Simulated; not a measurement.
**How far is this SiOs2C2 from the hull?**

Theory: DFT PBE, scalar-relativistic, plane waves, PAW. All cells share a 420 eV cutoff and Γ-centred k meshes spaced at most about 0.3 Å⁻¹ (about 0.25 or finer for metals, 2π included). No spin polarisation.

Energies over the elements count from the elements' standard structures at the same level, with no fitted energy shifts.

All energies are static (0 K, no zero-point motion). Spin–orbit coupling, which can matter for Os, is left out. The reference form of C is held partly by dispersion forces, which this level lacks.

The competitors are the elements and 5 reference phases of this chemical system (from databases or known types: Si2Os, Si3Os2, Si7C, SiC, SiOs), relaxed at the same level; other known phases may be missing.

The candidate was reached from: random cell.

```xyz
5
Lattice="4.5978 0.0000 0.0000 -2.2989 3.9818 0.0000 0.0000 0.0000 3.8927" Properties=species:S:1:pos:R:3 pbc="T T T"
Si    0.0000    0.0000    0.0000
Os    0.0000    2.6545    0.0000
Os    2.2989    1.3273    0.0000
C     0.0000    2.6545    1.9464
C     2.2989    1.3273    1.9464
```

Task: Is it stable, and against what?

Result: Not stable. Its formation energy is 1.255 eV/atom. The lowest competing mixture at this composition is this:

```csv
phase,space group,source,share of atoms,ΔE_f (eV/atom)
Os,-,element,0.2667,0.000
C,-,element,0.4000,-0.0002
Si3Os2,Pbcn (No. 60),Materials Project,0.3333,-0.436
```

The lowest database cell of C (-0.0002) lies slightly below the reference, hence the non-zero entry.

The mixture lies at -0.145 eV/atom, and the candidate lies 1.40 eV/atom above it. The candidate matches no cell in the subsets of the Crystallography Open Database and the Materials Project at hand. A phase this far over the hull is unlikely to be made.
